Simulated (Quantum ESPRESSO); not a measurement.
Field gradients of MgZrF$_{6}$ from PBE PAW (JTH datasets; density from pw.x of a modified build of Quantum ESPRESSO, gradients reconstructed from it by a script), 22.5 Ha, k-mesh 5×5×5 through Γ:

```
CELL_PARAMETERS angstrom
      0.00000     3.98801     3.98801
      3.98801     0.00000     3.98801
      3.98801     3.98801     0.00000
ATOMIC_POSITIONS crystal
  Mg 0.50000 0.50000 0.50000
  Zr 0.00000 0.00000 0.00000
  F  0.74762 0.25238 0.25238
  F  0.25238 0.74762 0.74762
  F  0.25238 0.74762 0.25238
  F  0.74762 0.25238 0.74762
  F  0.25238 0.25238 0.74762
  F  0.74762 0.74762 0.25238
```
The geometry is a computed Materials Project entry, not a measured one. It is MgZrF6 in Fm-3m; whether this form has been observed was not checked. Stability against distortions was not tested. Forces on the atoms reach 0.17 eV/Å at this level. The run has no spin polarisation.

Vzz is the sum of three terms, each taken along its main axis: the smooth valence density, the ions (nucleus and frozen core) with the augmentation charges of all other spheres, and the all-electron minus smooth density in the atom's own sphere. The split hangs on the datasets.  Cores are frozen. Against all-electron runs on small test molecules, this scheme's |Vzz| missed by −6 to +4 % (−29 % in KF) on F.

```tsv
site	smooth valence density	ions and other spheres	own sphere	Vzz (a.u.)
F (atoms 3, 4, 5, 6, 7, 8)	-0.533	0.652	___	___
```

Some entries are withheld; supply them.


- F (atoms 3, 4, 5, 6, 7, 8), own sphere: 0.448
- F (atoms 3, 4, 5, 6, 7, 8), Vzz (a.u.): 0.566
